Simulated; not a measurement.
Input file:

```yaml
crystal:
  lattice:
    - [7.5811681218, 0.0, 0.0]
    - [0.0, 7.5811681218, 0.0]
    - [0.0, 0.0, 4.3783435559]
  atoms:
    - { symbol: "Y", position: [0.5, 0.5, 0.0] }
    - { symbol: "Y", position: [0.0, 0.0, 0.5] }
    - { symbol: Si, position: [0.8026500423, 0.1973499577, 0.0] }
    - { symbol: Si, position: [0.1973499577, 0.8026500423, 0.0] }
    - { symbol: Si, position: [0.6973499577, 0.6973499577, 0.5] }
    - { symbol: Si, position: [0.3026500423, 0.3026500423, 0.5] }
    - { symbol: Re, position: [0.9019914455, 0.6699513683, 0.0] }
    - { symbol: Re, position: [0.5980085545, 0.1699513683, 0.5] }
    - { symbol: Re, position: [0.3300486317, 0.0980085545, 0.0] }
    - { symbol: Re, position: [0.6699513683, 0.9019914455, 0.0] }
    - { symbol: Re, position: [0.8300486317, 0.4019914455, 0.5] }
    - { symbol: Re, position: [0.1699513683, 0.5980085545, 0.5] }
    - { symbol: Re, position: [0.0980085545, 0.3300486317, 0.0] }
    - { symbol: Re, position: [0.4019914455, 0.8300486317, 0.5] }
basis:
  ecutwfc: 420
kpoints:
  mp_grid: { grid: [6, 6, 10] }
hamiltonian:
  xc: pbesol
scf:
  occupations: { method: gaussian, width: 0.1 }
output:
  forces: true
  stress: true
  eigenvalues: true
  write_density: true
  write_potential: true
  elf: true
  volumetric_format: npy
```

Command:
```bash
dft run input.yaml --threads 2 --pin off --max-ram 3584MiB --backend cpu --events-out ev --progress --plain --runs-dir out
```

Computed with DFT PBEsol, scalar-relativistic, plane waves, PAW.

From the run's log, abridged:

```
Pseudopotentials: kind: paw
Pseudopotential: Y, paw, valence charge 11, recommended cutoff 420 eV (normal)
Pseudopotential: Si, paw, valence charge 4, recommended cutoff 420 eV (normal)
Pseudopotential: Re, paw, valence charge 15, recommended cutoff 420 eV (normal)
Functional definition: PBEsol
Crystal: 14 atoms, lattice volume = 251.641 Å³
Basis set: ecut = 420 eV, 4967 PW (Γ), exchange–correlation on 108×108×60 points (8 copies of the dense FFT grid, shifted against one another)
Bands: 95, of which v1, the nominal top of the filled ones, is band 79 counted from 1 (78 counted from 0)
Symmetry: 16 space group operations
Space group: P42/mnm (ITA 136), of the structure as read, at distance tolerance 6.3e-5 Å
k-points: 60 of 360
Initial density: superposition of atomic densities (neutral atoms: chi_scale 0, normalization atom), corrected by the library's trained network
Initial wavefunctions: pseudopotential atomic-orbital guess
Functional: x = pbesol(κ = 0.804, μ = 0.12345679), c = pbesol(β = 0.046)
SCF iter   1: F=—  HF=-95977.593679 eV  |F-HF|=—  |Δ(HF+E_count)|=         —  Δρ=5.69e-3  dr2=4.72e-2  ethr=1.77e-3  ⟨swp⟩=6.1  Hψ=20317  notcnv=0
SCF iter   2: F=—  HF=-95977.589653 eV  |F-HF|=—  |Δ(HF+E_count)|=   4.03e-3  Δρ=3.26e-3  dr2=1.75e-2  ethr=2.99e-5  ⟨swp⟩=1.9  Hψ=7257  notcnv=0
SCF iter   3: F=—  HF=-95977.586296 eV  |F-HF|=—  |Δ(HF+E_count)|=   3.36e-3  Δρ=4.23e-4  dr2=6.94e-4  ethr=1.11e-5  ⟨swp⟩=2.0  Hψ=7526  notcnv=0
SCF iter   4: F=—  HF=-95977.586160 eV  |F-HF|=—  |Δ(HF+E_count)|=   1.36e-4  Δρ=1.33e-4  dr2=5.61e-5  ethr=4.39e-7  ⟨swp⟩=2.0  Hψ=7335  notcnv=0
SCF iter   5: F=—  HF=-95977.586618 eV  |F-HF|=—  |Δ(HF+E_count)|=   4.58e-4  Δρ=3.00e-5  dr2=2.28e-6  ethr=3.55e-8  ⟨swp⟩=2.0  Hψ=7881  notcnv=0
SCF iter   6: F=-95977.586618 eV  HF=-95977.586618 eV  |F-HF|=2.80e-8  |Δ(HF+E_count)|=   2.21e-7  Δρ=5.75e-6  dr2=8.25e-8  ethr=6.33e-11  ⟨swp⟩=11.3  Hψ=39374  notcnv=0
SCF 1 converged in 6 iterations: F = -95977.586618 eV  dr2 = 8.25e-8
SCF converged after 6 iterations
Free energy (F): -95977.586618 eV
Harris-Foulkes:  -95977.586618 eV  (|F-HF|=2.80e-8)
Internal energy: -95977.541694 eV  (E = F + TS)
E sigma→0 (E₀):  -95977.564156 eV
Entropy (-TS):   -0.044924 eV (-3.209 meV/atom)
Fermi energy:    15.713552 eV
--- Per-component energies (eV) ---
  E_band       = -1519.105850
  E_kinetic    = 5056.011147
  E_local      = -10839.141466  (includes V_loc(G=0)·N_el)
  E_nonlocal   = 617.043710
  E_hartree    = 3961.461021
  E_xc         = -3755.862997
  E_vxc        = -2995.648581  (∫ρ·V_xc dr)
  E_paw        = -75788.781211  (= ΣΔE_a)
  E_vpaw       = -1280.300560  (= ΣTr[D̂ρ^β])
  E_aug_tail   = -0.000559  (compensation charges beyond the density's cutoff)
  E_ewald      = -15230.561220
  E_core_change = 2.289880  (= ΣΔE_core)
  E_smearing   = -0.044924  (= −TS)
--- Forces (eV/Å), atoms counted from 1 ---
  atom   1  Y      0.00000000     0.00000000     0.00000000
  atom   2  Y      0.00000000     0.00000000     0.00000000
  atom   3  Si    -0.56339563     0.56339563     0.00000000
  atom   4  Si     0.56339563    -0.56339563     0.00000000
  atom   5  Si     0.56339563     0.56339563     0.00000000
  atom   6  Si    -0.56339563    -0.56339563     0.00000000
  atom   7  Re     0.20122486    -1.21857136     0.00000000
  atom   8  Re    -0.20122486    -1.21857136     0.00000000
  atom   9  Re     1.21857136    -0.20122486     0.00000000
  atom  10  Re    -1.21857136     0.20122486     0.00000000
  atom  11  Re     1.21857136     0.20122486     0.00000000
  atom  12  Re    -1.21857136    -0.20122486     0.00000000
  atom  13  Re    -0.20122486     1.21857136     0.00000000
  atom  14  Re     0.20122486     1.21857136     0.00000000
--- Stress (GPa, compression-positive) ---
      -20.145061       0.000000       0.000000
        0.000000     -20.145061       0.000000
        0.000000       0.000000     -27.419910
  P = ⅓ Tr σ = -22.5700 GPa (-225.700 kbar)
--- Band table (eV; the first three rows and the last of 60) ---
  k-point 0: bands = ["-64.3327", "-64.3163", "-64.3163", "-64.3129", "-64.2658", "-64.2492", "-64.2492", "-64.2459", "-26.7559", "-26.6780", "-26.6559", "-26.6556", "-26.5869", "-26.5869", "-26.2621", "-26.1685", "-26.1654", "-26.1379", "-26.1379", "-26.1274", "-26.1274", "-26.1127", "-26.0748", "-26.0584", "-26.0584", "-26.0432", "-26.0432", "-26.0409", "-25.9857", "-25.9676", "-25.9455", "-25.8429", "-25.7533", "-25.7533", "-6.7421", "-6.7421", "-6.7082", "-6.7074", "-6.6838", "-6.6838", "5.2615", "6.9579", "6.9579", "7.4642", "9.0618", "10.5604", "10.6565", "10.6565", "10.6864", "10.9116", "11.1868", "11.3455", "11.4965", "11.4965", "11.7150", "11.7992", "11.7992", "12.2660", "13.1305",  ...
  k-point 1: bands = ["-64.3322", "-64.3163", "-64.3163", "-64.3134", "-64.2653", "-64.2492", "-64.2492", "-64.2464", "-26.7539", "-26.6777", "-26.6591", "-26.6563", "-26.5870", "-26.5870", "-26.2559", "-26.1658", "-26.1629", "-26.1495", "-26.1495", "-26.1312", "-26.1312", "-26.1096", "-26.0790", "-26.0513", "-26.0513", "-26.0440", "-26.0347", "-26.0347", "-25.9901", "-25.9857", "-25.9287", "-25.8434", "-25.7536", "-25.7536", "-6.7413", "-6.7413", "-6.7134", "-6.7125", "-6.6833", "-6.6833", "5.3520", "6.9871", "6.9871", "7.4753", "9.1571", "10.4624", "10.5673", "10.5673", "10.6538", "10.9944", "11.0954", "11.5299", "11.5299", "11.5673", "11.7626", "11.9033", "11.9033", "12.3081", "13.0500",  ...
  k-point 2: bands = ["-64.3308", "-64.3162", "-64.3162", "-64.3148", "-64.2639", "-64.2492", "-64.2492", "-64.2478", "-26.7480", "-26.6780", "-26.6670", "-26.6582", "-26.5870", "-26.5870", "-26.2388", "-26.1694", "-26.1694", "-26.1577", "-26.1557", "-26.1442", "-26.1442", "-26.1005", "-26.0908", "-26.0532", "-26.0347", "-26.0347", "-26.0184", "-26.0184", "-26.0165", "-25.9973", "-25.9074", "-25.8452", "-25.7545", "-25.7545", "-6.7391", "-6.7391", "-6.7269", "-6.7259", "-6.6821", "-6.6821", "5.6151", "7.0640", "7.0640", "7.4945", "9.4366", "10.2442", "10.3713", "10.3713", "10.6155", "10.9003", "11.1816", "11.6971", "11.6971", "11.8661", "12.0324", "12.0352", "12.0352", "12.3947", "12.9179",  ...
  k-point 59: bands = ["-64.3228", "-64.3228", "-64.3163", "-64.3163", "-64.2558", "-64.2558", "-64.2492", "-64.2492", "-26.7085", "-26.7085", "-26.6755", "-26.6755", "-26.5819", "-26.5819", "-26.2081", "-26.2081", "-26.1851", "-26.1851", "-26.1472", "-26.1472", "-26.1356", "-26.1356", "-26.0504", "-26.0504", "-26.0445", "-26.0445", "-26.0400", "-26.0400", "-25.9612", "-25.9612", "-25.8753", "-25.8753", "-25.7570", "-25.7570", "-6.7613", "-6.7613", "-6.7334", "-6.7334", "-6.6791", "-6.6791", "7.1651", "7.1651", "7.1900", "7.1900", "9.2936", "9.2936", "10.1406", "10.1406", "11.3827", "11.3827", "11.6513", "11.6513", "11.6985", "11.6985", "12.0725", "12.0725", "12.6566", "12.6566", "12.9758",  ...
```

The calculation finished and met its thresholds.

Time: 51 s on 2 threads of Arm Neoverse V2 (shared host), peak memory 1.2 GiB.

Spin–orbit coupling is left out, which can shift energies with elements as heavy as these.